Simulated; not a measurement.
**Two-dimensional Ta₂NS₂, first-principles data**

Ta2NS2:
```
CELL_PARAMETERS angstrom
      3.30268     0.00000     0.00000
     -1.65134     2.86020     0.00000
      0.00000     0.00000    37.00000
ATOMIC_POSITIONS crystal
  S  0.33333 0.66667 0.42710
  Ta 0.66667 0.33333 0.46957
  N  0.00000 0.00000 0.50000
  Ta 0.33333 0.66667 0.53043
  S  0.66667 0.33333 0.57290
```
Free-standing layer in the xy plane with vacuum along z and no interaction between images.

Method: r²SCAN+D4 in a plane-wave PAW code. Lattice and atoms are relaxed at this level; other levels are named.

**Structure**

- In-plane lattice: a = 3.303 Å
- Distance between the outermost nuclei: 5.39 Å

**Electronic structure**

- Electronic character: metallic
- Work function: 5.21 eV
- Gap with spin–orbit coupling: none

**Charges**

* **Bader charges**: S -0.96, Ta +1.90, N -1.88 e

Space group P-3m1 (M2XT2 MXene (fcc sites)-type). The layer was typed in or built on a layer type; whether it exists free-standing was not checked. The r²SCAN+D4 relaxation kept the symmetry of its start; its stability against distortions is not shown here. The workflow began spin-polarised and lost its moments. Spin–orbit coupling is left out wherever it is not named.

Potentials: the later of the program's two PAW sets.
